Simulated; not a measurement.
According to plane-wave PAW LDA, BaTiO$_{3}$ in the trigonal phase (R3m; Ba on 3a, Ti on 3a, O on 9b) relaxes to a = 5.576 Å, c = 6.841 Å. Ba has 12 nearest neighbours from 2.74 Å (cuboctahedral); Ti has 6 nearest neighbours from 1.89 Å (octahedral). Against the elements it lies at -3334 meV/atom, with no fitted shifts.

It is gapped at this level: 2.15 eV (indirect). The valence maximum lies at T and the conduction minimum at Γ. The hole mass is 1.2, 1.2, 2.2 mₑ (principal values).

An equation-of-state fit gives a bulk modulus of 1500 kbar. The relaxed-ion elastic constants in GPa are C11 = 300, C12 = 95.4, C13 = 59.5, C14 = -42.8, C33 = 292, C44 = 54.0. The elastic constants imply a Debye temperature near 482 K. Perturbation theory gives ε∞ = 6.35 (xx = yy), 6.04 (zz). Letting the ions move raises it to ε0 = 107 (xx = yy), 53.1 (zz). Born charges are Ba +2.80, Ti +6.64, O -3.15 e. The phonon dispersion is stable (no imaginary branch). Without the LO–TO term the highest mode at Γ lies at 511 cm^-1.

This is a known low-temperature phase of the composition, computed here at zero pressure and temperature. Symmetry was held in the LDA relaxation. The run is not spin-polarised. The references are the lowest solids computed at this level, not always the standard phases (solids in place of the gases). Scalar-relativistic: spin–orbit coupling is off unless named, which matters more the heavier the elements.

Potentials: the later of the program's two PAW sets.
